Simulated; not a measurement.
BeSe:
```xyz
2
Lattice="0.0000 2.5407 2.5407 2.5407 0.0000 2.5407 2.5407 2.5407 0.0000" Properties=species:S:1:pos:R:3 pbc="T T T"
Se     3.8110     3.8110     3.8110
Be     0.0000     0.0000     0.0000
```

Tensor components refer to the Cartesian frame of this cell.

Task: Give the high-frequency dielectric tensor and the Born effective charge tensors of the independent atoms from DFPT, DFT-LDA with PAW potentials.

Result: 
ε∞:
```
6.12  0.00  0.00
0.00  6.12  0.00
0.00  0.00  6.12
```
Z* of atom 1 (Se), rows: field, columns: displacement, in e:
```
-1.48   0.00   0.00
 0.00  -1.48   0.00
 0.00   0.00  -1.48
```
Z* of atom 2 (Be), rows: field, columns: displacement, in e:
```
1.48  0.00  0.00
0.00  1.48  0.00
0.00  0.00  1.48
```

Space group F-43m (zinc blende). The LDA relaxation kept the symmetry of its start; phonons on a q-mesh show no instability. Scalar-relativistic: spin–orbit coupling is off unless named, which matters more the heavier the elements.

Potentials: the later of the program's two PAW sets.
